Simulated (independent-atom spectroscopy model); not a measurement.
X-ray reflectivity of Sn / Hf / Pt / GaAs

Simulated: specular X-ray reflectivity by Parratt recursion with Névot-Croce roughness and Henke factors; no beam divergence or background; θ is the grazing angle of incidence, not 2θ. Photon energy 8047.8 eV; layers from the top.

```
layer  density (g/cm³)  thickness (nm)  roughness of its top (nm)
   Sn             7.13            9.11                       0.96
   Hf            12.79            44.1                       0.52
   Pt             18.3            4.04                       0.66
 GaAs             5.32       substrate                       0.47
```

| θ (°) | log₁₀ R |
| --- | --- |
| 0.07 | -0.02 |
| 0.09 | -0.03 |
| 0.11 | -0.03 |
| 0.13 | -0.04 |
| 0.15 | -0.05 |
| 0.17 | -0.05 |
| 0.19 | -0.06 |
| 0.21 | -0.07 |
| 0.23 | -0.08 |
| 0.25 | -0.09 |
| 0.27 | -0.11 |
| 0.29 | -0.12 |
| 0.31 | -0.15 |
| 0.33 | -0.18 |
| 0.35 | -0.22 |
| 0.37 | -0.28 |
| 0.39 | -0.38 |
| 0.41 | -0.58 |
| 0.43 | -1.01 |
| 0.45 | -1.77 |
| 0.47 | -1.54 |
| 0.49 | -1.54 |
| 0.51 | -1.24 |
| 0.53 | -1.68 |
| 0.55 | -1.20 |
| 0.57 | -1.58 |
| 0.59 | -1.66 |
| 0.61 | -1.32 |
| 0.63 | -2.00 |
| 0.65 | -1.96 |
| 0.67 | -1.57 |
| 0.69 | -2.15 |
| 0.71 | -2.69 |
| 0.73 | -1.94 |
| 0.75 | -2.21 |
| 0.77 | -2.72 |
| 0.79 | -2.41 |
| 0.81 | -2.57 |
| 0.83 | -2.54 |
| 0.85 | -2.40 |
| 0.87 | -2.87 |
| 0.89 | -3.07 |
| 0.91 | -2.41 |
| 0.93 | -2.50 |
| 0.95 | -3.74 |
| 0.97 | -2.92 |
| 0.99 | -2.51 |
| 1.01 | -2.80 |
| 1.03 | -4.52 |
| 1.05 | -2.99 |
| 1.07 | -2.80 |
| 1.09 | -3.28 |
| 1.11 | -4.51 |
| 1.13 | -3.29 |
| 1.15 | -3.27 |
| 1.17 | -3.97 |
| 1.19 | -4.58 |
| 1.21 | -3.78 |
| 1.23 | -3.78 |
| 1.25 | -4.00 |

The reflectivity stays below one half from 0.39° on. Away from its ends the grid shows 12 minima deeper than 0.02 in log₁₀ R, and log₁₀ R is -4.0 at 1.25°. Above the critical angle this step would barely resolve the fastest fringes.
